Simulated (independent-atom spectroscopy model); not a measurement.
X-ray reflectivity of AlN / CoSi₂ / SiC

Simulated: specular X-ray reflectivity by Parratt recursion with Névot-Croce roughness and Henke factors; no beam divergence or background; θ is the grazing angle of incidence, not 2θ. Photon energy 8047.8 eV; layers from the top.

```
layer  density (g/cm³)  thickness (nm)  roughness of its top (nm)
  AlN              3.1            15.3                       0.22
CoSi₂             4.74            1.95                       0.65
  SiC             3.21       substrate                       0.56
```

```tsv
θ (°)	log₁₀ R
0.1	0.00
0.15	-0.01
0.2	-0.01
0.25	-0.05
0.3	-1.14
0.35	-1.69
0.4	-1.55
0.45	-1.75
0.5	-2.32
0.55	-3.09
0.6	-2.58
0.65	-2.41
0.7	-2.58
0.75	-3.11
0.8	-4.01
0.85	-3.28
0.9	-3.02
0.95	-3.11
1	-3.53
1.05	-4.42
1.1	-3.94
1.15	-3.57
1.2	-3.57
1.25	-3.86
1.3	-4.49
1.35	-4.50
1.4	-4.09
1.45	-4.01
1.5	-4.19
1.55	-4.59
1.6	-4.80
1.65	-4.55
1.7	-4.44
1.75	-4.54
1.8	-4.77
1.85	-4.95
1.9	-4.89
1.95	-4.82
2	-4.88
2.05	-5.01
2.1	-5.11
2.15	-5.12
2.2	-5.12
2.25	-5.19
2.3	-5.27
2.35	-5.32
2.4	-5.33
2.45	-5.36
2.5	-5.44
2.55	-5.52
```

The reflectivity stays below one half from 0.3° on. Away from its ends the grid shows 7 minima deeper than 0.02 in log₁₀ R, and log₁₀ R is -5.5 at 2.55°.
